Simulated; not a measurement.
Hf (hcp (Mg type), P6_3/mmc) at seven volumes, the unnamed program at the PBEsol level (PAW), shape and atoms relaxed at each. One row is withheld.

```tsv
V (Å³/atom)	P (GPa)
19.662	12.57
20.310	7.81
20.958	3.64
21.607	0.00
22.255	?
22.903	-6.00
23.551	-8.46
```

Problem. Fit the shown pressures and predict the withheld one.

Solution. P = (3/2)B₀(x^(7/2) − x^(5/2))[1 + (3/4)(B′ − 4)(x − 1)] with x = (V₀/V)^(2/3). Least squares on the six rows gives V₀ = 21.606 Å³/atom, B₀ = 114 GPa, B′ = 3.40. At V = 22.255, x = 0.9805 and P = -3.21 GPa. The run itself gave -3.19 GPa.

The PBEsol relaxation kept the symmetry of its start; of distortions, only those at the zone centre were tested. No spin polarisation was allowed. Spin–orbit coupling is left out wherever it is not named.

Potentials: the earlier of the program's two PAW sets. The files were generated under PBE; for other functionals the program regenerates the frozen cores, and for LDA and PBEsol the local potential too.
